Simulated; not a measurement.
The cell whose phonons are given is a generated cell of TiSi2: the first start was made by placing the elements on the sites of a structure type, and the end was not matched to a known phase here, so it may be hypothetical. Known forms of TiSi2 include space group No. 63, 70.

Phonons of a relaxed structure of TiSi₂ by density-functional perturbation theory (low response-accuracy setting, no LO–TO term) at Γ and zone-boundary points with q components 0 or ½ of the primitive reciprocal vectors. Calculation: PBEsol (plane waves to 420 eV, PAW, scalar-relativistic). Γ-centred k-mesh 10×10×10, Fermi–Dirac smearing 0.05 eV. The values are rounded to 5 cm⁻¹; in metals and narrow-gap cells they move by 10 % and more with mesh and smearing.

```
CELL_PARAMETERS angstrom
      2.08991     1.20661     6.03646
     -2.08991     1.20661     6.03646
      0.00000    -2.41322     6.03646
ATOMIC_POSITIONS crystal
  Ti 0.71826 0.71826 0.71826
  Ti 0.28174 0.28174 0.28174
  Si 0.13623 0.13623 0.13623
  Si 0.57264 0.57264 0.57264
  Si 0.86377 0.86377 0.86377
  Si 0.42736 0.42736 0.42736
```

Space group R-3m (No. 166).

| q | wavenumbers (cm⁻¹; i marks imaginary) |
|---|---|
| Γ | 0 (×3), 160 (×2), 165 (×2), 230, 245, 250 (×2), 265, 295, 305, 345 (×2), 370 (×2) |
| L (½, 0, 0) | 40i, 55, 75, 110, 150 (×2), 180, 220, 225 (×2), 260, 275, 305, 310, 340, 355, 360, 365 |
| F (½, ½, 0) | 10, 60, 95, 130, 155 (×2), 165, 205, 240 (×2), 255, 275, 290, 330, 345, 350, 355, 365 |
| T (½, ½, ½) | 80 (×2), 130 (×2), 175 (×2), 185, 195, 230, 245 (×2), 270, 290, 300, 345 (×2), 365 (×2) |

Q: What do these wavenumbers say about the structure?

A: It is dynamically unstable: imaginary modes at L (½, 0, 0) (40i cm⁻¹).

Q: The atoms are displaced along the most unstable mode at L (½, 0, 0) (largest move 0.15 Å) and cell and atoms are relaxed. What results?

A: The pattern moves Ti by 1.00, Si by 0.84 (largest amplitude of each element, relative to the largest of all) and lowers the symmetry to C2/c (No. 15) in a cell of 12 atoms. On relaxation it does not go back: it reaches C2/c (No. 15), 0.18 eV/atom below the parent; volume -4.6 %.

TiSi2 has the monoclinic space group C2/c (No. 15), Pearson symbol mS24. Conventional cell: a = 12.2582 Å, b = 4.9540 Å, c = 5.8448 Å, α = γ = 90.00°, β = 100.77°. Ti on 8f is coordinated by 6 Si at 2.552–2.649 Å and 2 Si at 2.806–2.826 Å and 1 Ti at 2.743 Å and 2 Ti at 3.013 Å. Si1 on 8f has 3 Si at 2.479–2.616 Å and 3 Ti at 2.637–2.649 Å (no clear gap to further neighbours). Si2 on 8f has 3 Si at 2.479–2.616 Å and 3 Ti at 2.552–2.616 Å and 2 Ti at 2.806–2.826 Å. (Neighbours: up to the widest gap in distance over summed covalent radii, below 1.35, at either atom; cation-cation and far metal-metal contacts left out.)
(The calculation used a cell of 12 atoms; values per cell refer to that cell.)

No spin polarisation in the result.
